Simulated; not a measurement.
Q: MnNi3 (Cu3Au type, Pm-3m) is relaxed with plane-wave PAW PBE. What lattice parameters of the conventional cell result?

A: a = 3.566 Å.

The first step of the workflow began from a Materials Project structure, measured or hypothetical; the Crystallography Open Database files this formula in space group No. 221, but the cells were not matched. Its standing as an ambient phase is unchecked. The PBE relaxation kept the symmetry of its start; whether a distortion lowers the energy is not shown. The final state is ferromagnetic, chosen from 5 collinear starts compared on coarse meshes (ties went to the first, and starts can fall back to one state), not a proven ground state.

Potentials: the later of the program's two PAW sets.
